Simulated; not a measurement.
Starting cell, PbS (rock salt):

```yaml
crystal:
  lattice:
    - [0.00000, 5.90270, 5.90270]
    - [2.95135, 0.00000, 2.95135]
    - [2.95135, 2.95135, 0.00000]
  atoms:
    - { symbol: Pb, position: [0.25000, 0.50000, 0.50000] }
    - { symbol: Pb, position: [0.75000, 0.50000, 0.50000] }
    - { symbol: S, position: [0.00000, 0.00000, 0.00000] }
    - { symbol: S, position: [0.50000, 0.00000, 0.00000] }
```

The atoms are displaced by Q × the pattern below (from a DFPT mode at L = (0.5, 0.0, 0.0), largest move 1; Q in Å), at fixed cell. (q is in reciprocal vectors of the primitive cell; the cell shown is doubled to hold the pattern.)

```csv
atom,x,y,z
Pb1,-0.577,0.577,0.577
Pb2,0.577,-0.577,-0.577
```

Atoms not listed stay in place.

Method: PBEsol (plane waves to 420 eV, PAW, scalar-relativistic). k mesh 5×10×10 (Γ-centred), Fermi-Dirac smearing 0.05 eV. Compression counts positive. PbS was relaxed with its symmetry unable to fall. Spin-orbit coupling is left out, though Pb is heavy. The relaxation of PbS began in P3_121 and ended in this group.

```
Q (Å)   P (GPa)
------  -------
-0.180        …
-0.150     0.50
-0.120     0.32
-0.090     0.18
-0.060     0.08
-0.030     0.02
0.000      0.00
0.030      0.02
0.060      0.08
0.090      0.18
0.120      0.32
0.150      0.50
0.180         …
```

Question: Complete the blanks.

Answer: 
- -0.180, P (GPa): 0.71
- 0.180, P (GPa): 0.71

(A displaced cell: forces are minus the slopes of the energy, force constants its curvatures, and phonons follow from these.)
